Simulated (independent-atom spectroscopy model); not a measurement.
# Electron backscattering and penetration of CsCaH₃

Material: CsCaH₃, density 2.962 g/cm³ (from a DFT-relaxed cell). Monte Carlo simulation with 6000 electron tracks, free-atom Dirac elastic cross sections and the Joy-Luo stopping power; no straggling, secondaries or channelling.

Beam tilt 70° from the normal.

```csv
beam (keV),backscatter coefficient,mean exit energy / beam energy,depth holding 99 % of tracks (nm),median deposition depth (nm),radius holding 90 % of exits (nm)
20,0.62,0.83,2700,680,1500
25,0.63,0.84,3900,1000,2200
50,0.64,0.85,12000,3200,6900
```

Run: 2.4 s of CPU time on 1 thread of Intel(R) Xeon(R) Processor @ 2.60GHz (shared host), peak memory 0.87 GiB.
